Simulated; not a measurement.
AlCl3:
Space group C2/m (No. 12); a = 5.8453 Å, b = 10.1166 Å, c = 5.9890 Å, α = γ = 90.00°, β = 108.40°

| atom | site | symmetry | x | y | z |
|---|---|---|---|---|---|
| Al | 4g | 2 | 0.0000 | 0.1666 | 0.0000 |
| Cl | 4i | m | 0.2191 | 0.0000 | 0.2332 |
| Cl | 8j | 1 | 0.2521 | 0.3227 | 0.2312 |
(The calculation used a cell of 8 atoms; values per cell refer to that cell.)

Relaxed with LDA.

**Question.** Decompose the optical modes at the zone centre into irreducible representations, and say which are infrared and Raman allowed.

**Answer.** Point group 2/m: Γ_opt = 6Ag + 4Au + 6Bg + 5Bu. Infrared: Au, Bu. Raman: Ag, Bg.

**Question.** Assign frequencies (DFPT, LDA in a plane-wave PAW code; without the LO–TO term).

**Answer.** Bg 114, Ag 116, Bu 134, Ag 166, Bg 168, Bu 172, Au 174, Bg 203, Ag 207, Ag 245, Bg 246, Au 246, Bu 246, Au 302, Ag 303, Bg 326, Bu 333, Au 334, Ag 398, Bg 399, Bu 453 cm⁻¹.

Subscripts of B labels follow the axes of the standard setting.

The first step of the workflow began from a Materials Project structure, measured or hypothetical; the Crystallography Open Database files this formula in space group No. 12, but the cells were not matched. Its standing as an ambient phase is unchecked. Symmetry was held in the LDA relaxation; phonons on a q-mesh show no instability. A crystal of weakly bound layers computed without a dispersion correction: the cell and the soft elastic constants depend strongly on that.

Potentials: the earlier of the program's two PAW sets. The files were generated under PBE; for other functionals the program regenerates the frozen cores, and for LDA and PBEsol the local potential too.
